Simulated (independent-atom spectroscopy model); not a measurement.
X-ray reflectivity of CuO / SrTiO₃

Simulated: specular X-ray reflectivity by Parratt recursion with Névot-Croce roughness and Henke factors; no beam divergence or background; θ is the grazing angle of incidence, not 2θ. Photon energy 6930.3 eV; layers from the top.

```csv
layer,density (g/cm³),thickness (nm),roughness of its top (nm)
CuO,5.64,45.9,0.58
SrTiO₃,5.12,substrate,0.47
```

```
θ (°)  log₁₀ R
 0.07     0.00
 0.09    -0.01
 0.11    -0.01
 0.13    -0.01
 0.15    -0.01
 0.17    -0.01
 0.19    -0.01
 0.21    -0.01
 0.23    -0.02
 0.25    -0.02
 0.27    -0.02
 0.29    -0.02
 0.31    -0.03
 0.33    -0.04
 0.35    -0.05
 0.37    -0.09
 0.39    -0.46
 0.41    -0.63
 0.43    -0.96
 0.45    -1.08
 0.47    -1.13
 0.49    -1.37
 0.51    -1.50
 0.53    -1.49
 0.55    -1.58
 0.57    -1.78
 0.59    -1.87
 0.61    -1.85
 0.63    -1.90
 0.65    -2.06
 0.67    -2.19
 0.69    -2.19
 0.71    -2.18
 0.73    -2.26
 0.75    -2.42
 0.77    -2.50
 0.79    -2.48
 0.81    -2.47
 0.83    -2.56
 0.85    -2.71
 0.87    -2.77
 0.89    -2.74
 0.91    -2.74
 0.93    -2.82
 0.95    -2.95
 0.97    -3.03
 0.99    -3.00
 1.01    -2.98
 1.03    -3.04
 1.05    -3.17
 1.07    -3.26
 1.09    -3.24
 1.11    -3.21
 1.13    -3.25
 1.15    -3.37
 1.17    -3.48
 1.19    -3.48
 1.21    -3.43
 1.23    -3.45
 1.25    -3.55
```

The reflectivity stays below one half from 0.39° on. Away from its ends the grid shows 6 minima deeper than 0.02 in log₁₀ R, and log₁₀ R is -3.5 at 1.25°.
